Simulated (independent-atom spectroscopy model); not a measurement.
## Angle-resolved photoemission from 2.8 nm LiNbO₃ on InP

Calculated: angle-resolved photoelectron peak ratio of a uniform film on a substrate, with effective attenuation lengths from TPP-2M inelastic mean free paths (nominal band gaps) corrected for elastic scattering by the single-scattering albedo, Dirac-Hartree-Slater cross sections, magic-angle geometry in the dipole approximation. Angles are from the surface normal. Film LiNbO₃ (4.3 g/cm³) on InP (4.81 g/cm³), photon energy 1486.7 eV, peaks O 1s (film) and In 3d5/2 (substrate).

Attenuation lengths: 1.72 nm for the film peak in the film, 1.85 nm for the substrate peak in the film and 1.98 nm in the substrate.

The ratio is R = R∞·[1 − exp(−d/(L_f cos θ))]/exp(−d/(L_s cos θ)), with L_f and L_s the first two lengths and R∞ = 0.5117 the ratio of the bulk signals, which holds the third.

| emission angle (°) | film/substrate ratio |
| --- | --- |
| 0 | 1.86 |
| 10 | 1.92 |
| 20 | 2.10 |
| 30 | 2.48 |
| 40 | 3.24 |
| 45 | 3.90 |
| 50 | 4.95 |
| 55 | 6.72 |
